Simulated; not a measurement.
Here is the system:

LaB:
```cif
data_B4La4
_chemical_formula_sum 'La4 B4'
_space_group_name_H-M_alt 'Fm-3m'
_space_group_IT_number 225
_space_group_name_Hall '-F 4 2 3'
_cell_length_a 5.57477
_cell_length_b 5.57477
_cell_length_c 5.57477
_cell_angle_alpha 90.000
_cell_angle_beta 90.000
_cell_angle_gamma 90.000
loop_
_atom_site_label
_atom_site_type_symbol
_atom_site_symmetry_multiplicity
_atom_site_Wyckoff_symbol
_atom_site_fract_x
_atom_site_fract_y
_atom_site_fract_z
_atom_site_occupancy
La1 La 4 a 0.00000 0.00000 0.00000 1
B1 B 4 b 0.50000 0.50000 0.50000 1
```
(The calculation used a cell of 2 atoms; values per cell refer to that cell.)

This is the PBEsol-relaxed structure.

Problem. All from DFT-PBEsol with PAW potentials, unless another level is named. Predict the formation energy from the elements (no fitted shifts).

Solution. 0.62 eV/atom.

Problem. What about the density of states at the Fermi level?

Solution. 3.1 states/eV per atom (mean over ±0.08 eV).

Problem. And the gap with spin–orbit coupling?

Solution. none (metallic).

The start of the workflow was typed in or built on a structure type; neither database checked (COD, Materials Project) lists it. Whether it is the stable phase at ambient conditions was not checked. Symmetry was held in the PBEsol relaxation. At this level the phase is mechanically unstable. Its formation energy is positive at this level, so the cell may be metastable or incomplete. The references are the lowest solids computed at this level, not always the standard phases. Scalar-relativistic: spin–orbit coupling is off unless named, which matters more the heavier the elements.

Potentials: the earlier of the program's two PAW sets. The files were generated under PBE; for other functionals the program regenerates the frozen cores, and for LDA and PBEsol the local potential too.
